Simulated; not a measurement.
Here is the system:

KInO$_{2}$:
```xyz
4
Lattice="1.6798 0.9699 6.1624 -1.6798 0.9699 6.1624 0.0000 -1.9397 6.1624" Properties=species:S:1:pos:R:3 pbc="T T T"
K      0.0000     0.0000     9.2436
In     0.0000     0.0000     0.0000
O      0.0000     0.0000     5.0114
O      0.0000     0.0000    13.4757
```

This is the PBE-relaxed structure.

**Question.** All from plane-wave PAW PBE, unless another level is named. Estimate the smallest direct gap on the standard path.

**Answer.** 2.23 eV.

**Question.** Predict the band gap.

**Answer.** 2.10 eV (indirect).

**Question.** Give the formation energy from the elements (no fitted shifts).

**Answer.** -1.54 eV/atom.

**Question.** What about the valence-band maximum?

**Answer.** at L.

**Question.** What about the conduction-band minimum?

**Answer.** at Γ.

Space group R-3m. The first step of the workflow began from a Materials Project structure, measured or hypothetical; the Crystallography Open Database copy checked does not list it. Whether it is the stable phase at ambient conditions was not checked. The PBE relaxation kept the symmetry of its start; whether a distortion lowers the energy is not shown. The references are the lowest solids computed at this level, not always the standard phases (solids in place of the gases). Scalar-relativistic: spin–orbit coupling is off unless named, which matters more the heavier the elements.

Potentials: the later of the program's two PAW sets.
